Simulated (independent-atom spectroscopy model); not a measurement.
**InSbO₄: ion backscattering**

Material: InSbO₄, density 6.932 g/cm³ (from a DFT-relaxed cell). Calculated for a thin film: kinematic factor at the mean atomic weight, Rutherford cross section in the laboratory frame with L'Ecuyer screening, area = atoms × cross section. Energy loss, isotope splitting and nuclear resonances are left out, resolution is ideal, and atoms about as light as the ion give no peak.

Conditions: 0.1 MeV ¹H ions, scattering angle 160°.

| energy (keV) | assignment | relative intensity | kinematic factor | cross section (b/sr) |
| --- | --- | --- | --- | --- |
| 78.3 | O | 10.7 | 0.7830 | 8.68 |
| 96.7 | In | 92.8 | 0.9665 | 301 |
| 96.8 | Sb | 100.0 | 0.9684 | 325 |

Q: How do the shares of the listed intensity compare with the atomic fractions?

A: Sb: 49.1 % of the intensity, 16.7 % of the atoms; In: 45.6 % of the intensity, 16.7 % of the atoms; O: 5.3 % of the intensity, 66.7 % of the atoms. The Rutherford cross section grows roughly as Z².
